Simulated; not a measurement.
CrCuP2Se6:
```
CrCuP2Se6
1.0
    3.04827     5.28628     0.00000
   -3.04827     5.28628     0.00000
   -1.97429     0.00000     6.40640
Cr Cu P Se
1 1 2 6
Cartesian
  0.00000   3.50986   0.00000
  0.00000   7.10773   0.00000
 -3.04943   5.27995   1.09365
  1.07513   5.27995   5.31275
 -1.90627   3.45422   1.58840
 -0.06803   3.45422   4.81800
 -2.03509   7.17985   1.58854
  0.06080   7.17985   4.81785
  0.89209   5.20862   1.57658
 -2.86638   5.20862   4.82982
```
The run started spin-polarised and ended ferromagnetic.

Relaxed with LDA.

Question: Tabulate the valence density and the electron localisation function along the shortest Cr–Se contact (2.48 Å), plane-wave PAW LDA.

Answer: 

```csv
distance from Cr (Å),density (e/Å³),ELF
0.25,16.56,0.91
0.37,11.14,0.85
0.50,6.43,0.73
0.62,3.18,0.52
0.74,1.41,0.29
0.87,0.68,0.16
0.99,0.47,0.15
1.12,0.43,0.30
1.24,0.46,0.57
1.37,0.55,0.75
1.49,0.69,0.82
1.61,0.90,0.83
1.74,1.41,0.82
1.86,2.76,0.75
1.99,6.14,0.61
2.11,13.54,0.41
2.23,25.81,0.23
```

The density is the valence pseudo-density with augmentation charge, so density and ELF within about 1 Å of a nucleus are not all-electron values.

Space group C2. The workflow started from a Materials Project entry (that database holds measured and hypothetical structures alike); the Crystallography Open Database copy checked does not list it. With Cr and Cu taken as one species the cell has the higher symmetry C2/m, so it may be an ordered model of a mixed-site phase. Whether it is the stable phase at ambient conditions was not checked. The cell was relaxed with LDA under the symmetry of its start; its stability against distortions is not shown here. The final state is ferromagnetic, the only order run, not a proven ground state. No Hubbard U is applied. A crystal of weakly bound layers computed without a dispersion correction: the cell and the soft elastic constants depend strongly on that.

Potentials: the later of the program's two PAW sets.
